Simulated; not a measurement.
**Property card for YPt3**

YPt3:
```
YPt3
1.0
   -2.02369     2.02369     4.16622
    2.02369    -2.02369     4.16622
    2.02369     2.02369    -4.16622
Pt Y
3 1
Cartesian
  0.00000   0.00000   4.16622
  0.00000   2.02369   2.08311
  2.02369   0.00000   2.08311
  0.00000   0.00000   0.00000
```

Space group I4/mmm (No. 139); conventional cell a = 4.047 Å, b = 4.047 Å, c = 8.332 Å, α = 90.00°, β = 90.00°, γ = 90.00°.

Method: DFT-PBEsol with PAW potentials. Geometry: relaxed at this level of theory. Other levels are named where they apply.

Cell and energy:

| Quantity | Value |
|---|---|
| Volume per atom | 17.06 Å³ |
| Density | 16.40 g/cm³ |
| Formation energy from the elements (no fitted shifts) | -0.83 eV/atom |

Electronic structure:

| Property | Value |
|---|---|
| Electronic character | metallic (no gap) |
| Density of states at the Fermi level | 1.2 states/eV per atom (mean over ±0.08 eV) |

Mechanics:

| Property | Value |
|---|---|
| Bulk modulus (Birch–Murnaghan fit) | 185 GPa |
| Pressure derivative B′ | 5.0 |

Phonons:

| Property | Result |
|---|---|
| Highest zone-centre frequency | 190 cm^-1 |
| Zone-centre stability | no imaginary mode at Γ |

The cell is a constructed one: a structure type filled with these elements; neither database checked (COD, Materials Project) lists it. COD files the formula under space group No. 221. Whether it is the stable phase at ambient conditions was not checked. The PBEsol relaxation kept the symmetry of its start. No spin polarisation was allowed. As this level gives no gap, phonon frequencies hold no LO–TO term and depend on the k-mesh and smearing (Fermi–Dirac, 0.1 eV here). Axis ratios of metals converge slowly with the k-mesh, so a and c are less sure than the volume. The references are the lowest solids computed at this level, not always the standard phases. Scalar-relativistic: spin–orbit coupling is off unless named, which matters more the heavier the elements.

Potentials: the earlier of the program's two PAW sets. The files were generated under PBE; for other functionals the program regenerates the frozen cores, and for LDA and PBEsol the local potential too.
